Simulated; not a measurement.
Input:

EuTe:
```
CELL_PARAMETERS angstrom
      0.00000     3.28049     3.28049
      3.28049     0.00000     3.28049
      3.28049     3.28049     0.00000
ATOMIC_POSITIONS crystal
  Eu 0.00000 0.00000 0.00000
  Te 0.50000 0.50000 0.50000
```
The run is spin-polarised, in the one order tried: ferromagnetic.

This is the r²SCAN-relaxed structure.

**Question.** All from the unnamed program at the r²SCAN level (PAW), unless another level is named. Estimate the Bader charges.

**Answer.** Eu +1.41, Te -1.41 e.

Space group Fm-3m (rock salt). The workflow started from an entry of the Crystallography Open Database (COD). Whether it is the stable phase at ambient conditions was not checked. Symmetry was held in the r²SCAN relaxation; its stability against distortions is not shown here. Magnetic state: ferromagnetic, the only order run, not a proven ground state. The cell computed holds one magnetic atom, so no antiferromagnetic order was within reach. The 4f shell is in the valence, and the state reached may lie above the lowest one. Other orbital occupations within this spin state were not tried. No Hubbard U is applied. Scalar-relativistic: spin–orbit coupling is off unless named, which matters more the heavier the elements.

Potentials: the later of the program's two PAW sets.
